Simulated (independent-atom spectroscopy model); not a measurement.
Electron backscattering and penetration of Pr₃Sb₅Pd₆

Material: Pr₃Sb₅Pd₆, density 8.971 g/cm³ (from a DFT-relaxed cell). Monte Carlo simulation with 6000 electron tracks, free-atom Dirac elastic cross sections and the Joy-Luo stopping power; no straggling, secondaries or channelling.

Beam tilt 0° from the normal.

| beam (keV) | backscatter coefficient | mean exit energy / beam energy | depth holding 99 % of tracks (nm) | median deposition depth (nm) | radius holding 90 % of exits (nm) |
| --- | --- | --- | --- | --- | --- |
| 3 | 0.39 | 0.73 | 61 | 18 | 29 |
| 10 | 0.40 | 0.74 | 360 | 100 | 190 |
| 30 | 0.41 | 0.74 | 2100 | 600 | 1100 |

Run: 1.7 s of CPU time on 1 thread of Intel(R) Xeon(R) Processor @ 2.60GHz (shared host), peak memory 0.87 GiB.
